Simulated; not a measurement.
Unnamed-code input:

Unnamed-code input:
```yaml
crystal:
  lattice:
    - [1.5797260112, -3.1322644905, 0.0]
    - [1.5797260112, 3.1322644905, 0.0]
    - [0.0, 0.0, 5.2426069573]
  atoms:
    - { symbol: Hg, position: [0.1390150843, 0.8609849157, 0.25] }
    - { symbol: Hg, position: [0.8609849157, 0.1390150843, 0.75] }
kpoints:
  mp_grid: { grid: [14, 14, 8] }
  band_path:
    path:
      - [[0.0, 0.0, 0.0], [-0.5, 0.5, 0.0], [-0.3135896878, 0.6864103122, 0.0]]  # Γ-Y-C_0
      - [[0.3135896878, 0.3135896878, 0.0], [0.0, 0.0, 0.0], [0.0, 0.0, 0.5], [0.3135896878, 0.3135896878, 0.5]]  # Σ_0-Γ-Z-A_0
      - [[-0.3135896878, 0.6864103122, 0.5], [-0.5, 0.5, 0.5], [-0.5, 0.5, 0.0]]  # E_0-T-Y
      - [[0.0, 0.0, 0.0], [0.0, 0.5, 0.0], [0.0, 0.5, 0.5], [0.0, 0.0, 0.5], [-0.5, 0.5, 0.5]]  # Γ-S-R-Z-T
    npoints: 10
hamiltonian:
  xc: r2scan
  dispersion: d4
  pseudopotentials: { kind: paw }
scf:
  n_extra_bands: 8
  convergence: { dr2_threshold: 0.0000000001 }
  occupations: { method: gaussian, width: 0.1 }
checkpoint: { write: metal.run }
output:
  forces: true
  stress: true
  eigenvalues: true
  cutoff_correction: 700 eV
  dos:
    e_range: [-15.0, 12.0]
    de: 0.05
    nscf_kmesh: { grid: [22, 22, 12] }
    projected: { site_lists: { cell: [Hg] } }
```

Output (shortened):

```
Pseudopotentials: kind: paw
Pseudopotential: Hg, paw, valence charge 20
Functional definition: r2SCAN
Crystal: 2 atoms, lattice volume = 51.882 Å³
Basis set: ecut = 500 eV, 1337 PW (Γ), exchange–correlation on 108×108×160 points (64 copies of the dense FFT grid, shifted against one another)
Bands: 28, of which v1, the nominal top of the filled ones, is band 20 counted from 1 (19 counted from 0)
Symmetry: 8 space group operations
Space group: Cmcm (ITA 63), of the structure as read, at distance tolerance 3.7e-5 Å
k-points: 285 of 1568
PAW frozen core: Hg, regenerated for the run's functional
Initial wavefunctions: pseudopotential atomic-orbital guess
Eigensolver: davidson
Functional: x = r2scan, c = r2scan; τ floored in thin density (d = 2e-4 eV/Å³)
SCF iter   1: F=—  HF=-27655.931647 eV  |F-HF|=—  |Δ(HF+E_count)|=         —  Δρ=8.50e-3  dr2=4.68e-2  dr2_τ=2.62e-3  ethr=1.77e-3  ⟨swp⟩=6.0  Hψ=34319  notcnv=0  defer=97
all-band conjugate gradients solve this SCF's bands
preconditioner: auto → Kerker (q_TF=auto, 2.613 Å⁻¹)
SCF iter   2: F=—  HF=-27655.922972 eV  |F-HF|=—  |Δ(HF+E_count)|=   8.68e-3  Δρ=4.48e-3  dr2=1.36e-2  dr2_τ=6.59e-4  ethr=1.17e-4  ⟨swp⟩=1.0  Hψ=10272  notcnv=0  defer=237
SCF iter   3: F=—  HF=-27655.920511 eV  |F-HF|=—  |Δ(HF+E_count)|=   2.46e-3  Δρ=1.14e-3  dr2=6.11e-4  dr2_τ=3.89e-5  ethr=3.41e-5  ⟨swp⟩=2.2  Hψ=10429  notcnv=0  defer=237
SCF iter   4: F=—  HF=-27655.920733 eV  |F-HF|=—  |Δ(HF+E_count)|=   2.22e-4  Δρ=2.46e-4  dr2=2.59e-5  dr2_τ=1.67e-6  ethr=1.53e-6  ⟨swp⟩=2.5  Hψ=12230  notcnv=0  defer=237
SCF iter   5: F=—  HF=-27655.920756 eV  |F-HF|=—  |Δ(HF+E_count)|=   2.30e-5  Δρ=6.85e-5  dr2=2.19e-6  dr2_τ=1.80e-7  ethr=6.47e-8  ⟨swp⟩=2.5  Hψ=11592  notcnv=0  defer=237
SCF iter   6: F=—  HF=-27655.920762 eV  |F-HF|=—  |Δ(HF+E_count)|=   6.05e-6  Δρ=1.74e-5  dr2=1.71e-7  dr2_τ=2.54e-8  ethr=5.46e-9  ⟨swp⟩=2.0  Hψ=10604  notcnv=0  defer=237
SCF iter   7: F=—  HF=-27655.920762 eV  |F-HF|=—  |Δ(HF+E_count)|=   7.42e-8  Δρ=4.86e-6  dr2=1.53e-8  dr2_τ=1.21e-9  ethr=4.27e-10  ⟨swp⟩=2.0  Hψ=10590  notcnv=0  defer=237
SCF iter   8: F=—  HF=-27655.920762 eV  |F-HF|=—  |Δ(HF+E_count)|=   8.98e-9  Δρ=9.60e-7  dr2=4.93e-10  dr2_τ=2.73e-11  ethr=3.83e-11  ⟨swp⟩=2.2  Hψ=10914  notcnv=0  defer=237
SCF iter   9: F=-27655.920762 eV  HF=-27655.920762 eV  |F-HF|=1.46e-11  |Δ(HF+E_count)|=  5.17e-10  Δρ=2.57e-7  dr2=2.70e-11  dr2_τ=4.27e-12  ethr=1.00e-12  ⟨swp⟩=9.0  Hψ=35564  notcnv=0
SCF 1 converged in 9 iterations: F = -27655.920762 eV  dr2 = 2.70e-11
NSCF: frozen V_eff on 114 k-points
NSCF: frozen V_eff on 931 k-points
SCF converged after 9 iterations
Free energy (F): -27655.920762 eV
Harris-Foulkes:  -27655.920762 eV  (|F-HF|=1.46e-11)
Internal energy: -27655.919053 eV  (E = F + TS)
E sigma→0 (E₀):  -27655.919908 eV
Entropy (-TS):   -0.001709 eV (-0.854 meV/atom)
Estimated correction to a cutoff of 700 eV: -0.003950 eV
Fermi energy:    12.870564 eV
--- Per-component energies (eV) ---
  E_band       = -879.198090
  E_kinetic    = 1210.685955
  E_local      = -5306.043251  (includes V_loc(G=0)·N_el)
  E_nonlocal   = 148.046966
  E_hartree    = 2267.051652
  E_xc         = -416.962574
  E_vxc        = -580.588865  (∫ρ·V_xc dr)
  E_paw        = -19944.775147  (= ΣΔE_a)
  E_vpaw       = -925.831084  (= ΣTr[D̂ρ^β])
  E_aug_tail   = 0.000772  (compensation charges beyond the density's cutoff)
  E_vtau       = 40.428346  (kinetic-family band-sum trace: ∫τ·v_τ [+ j·A + Jᵃ·Aᵃ] dr)
  E_ewald      = -5613.343280
  E_disp       = -0.282290  (pairwise vdW)
  E_core_change = -0.297855  (= ΣΔE_core)
  E_smearing   = -0.001709  (= −TS)
  E_closure    = 0.000000  (closes the sum)
  Σ components = -27655.920762   (vs F -27655.920762, Δ=0.00e0)
  [band-id]    e_kinetic+e_local+e_nonlocal+2·e_hartree+e_vxc+e_vpaw+e_augmentation_tail+e_vtau = -879.197859   (vs E_band -879.198090, Δ=2.31e-4)
--- Forces (eV/Å), atoms counted from 1 ---
  atom   1  Hg     0.00000000     0.00002753     0.00000000
  atom   2  Hg     0.00000000    -0.00002753     0.00000000
  max |Σ_I F_I| component: 0.0 eV/Å
--- Stress (GPa, compression-positive) ---
       -0.002539       0.000000       0.000000
        0.000000       0.001555       0.000000
        0.000000       0.000000      -0.000811
  P = ⅓ Tr σ = -0.0006 GPa (-0.006 kbar)
  The stress holds the Pulay correction. Without it, at fixed plane waves, as pw.x and ABINIT print it: P = -0.0592 GPa
  The stress includes an estimate of the error left by incomplete SCF convergence (largest component -0.0002 GPa).
--- Band table (eV; the first three rows and the last of 285) ---
  k-point 0: bands = ["-104.0499", "-104.0489", "-51.8973", "-51.8783", "-51.8689", "-51.8664", "-51.8664", "-51.8647", "4.4315", "5.0887", "5.5232", "5.5325", "5.7674", "6.1239", "6.2086", "6.2375", "6.3824", "6.5944", "6.8821", "11.5670", "12.1142", "21.6812", "26.2299", "26.3763", "27.1261", "27.2413", "27.3325", "27.7183"]
  k-point 1: bands = ["-104.0499", "-104.0490", "-51.8962", "-51.8781", "-51.8692", "-51.8674", "-51.8663", "-51.8648", "4.5355", "5.1059", "5.5168", "5.5308", "5.8251", "6.0964", "6.1589", "6.2046", "6.4435", "6.6205", "6.8426", "10.1697", "13.7025", "21.8252", "26.0774", "26.3915", "26.8553", "27.1916", "27.1918", "27.6009"]
  k-point 2: bands = ["-104.0498", "-104.0491", "-51.8930", "-51.8776", "-51.8702", "-51.8700", "-51.8662", "-51.8650", "4.8239", "5.1494", "5.5291", "5.5436", "5.9640", "6.0262", "6.0899", "6.1374", "6.5440", "6.6672", "6.7318", "8.7354", "15.7099", "22.2446", "25.0106", "25.5455", "26.4427", "26.8718", "27.0568", "27.2700"]
  k-point 284: bands = ["-104.0493", "-104.0493", "-51.8923", "-51.8923", "-51.8713", "-51.8713", "-51.8673", "-51.8673", "5.0473", "5.0473", "5.2770", "5.2770", "6.4046", "6.4046", "6.7141", "6.7141", "6.8073", "6.8073", "10.9832", "10.9832", "12.0287", "12.0287", "22.5071", "22.5071", "23.6258", "23.6258", "26.4042", "26.4042"]
  band table: 28 of 28 bands, residual norms ≤ 1.0e-3 eV
```

Cost: about 2.2 core-minutes (a rough figure) on shared cores.

The first step of the workflow began from a Materials Project structure, measured or hypothetical; the Crystallography Open Database copy checked does not list it. It is not the usual solid phase (space group No. 166). Symmetry was held in the r²SCAN+D4 relaxation; whether a distortion lowers the energy is not shown. The substance is a gas or liquid at ambient conditions. The pairwise dispersion correction was not fitted to metals. Axis ratios of metals converge slowly with the k-mesh, so a and c are less sure than the volume. Spin–orbit coupling is left out wherever it is not named.

Potentials: the later of the program's two PAW sets.

The unnamed code is a plane-wave DFT program.
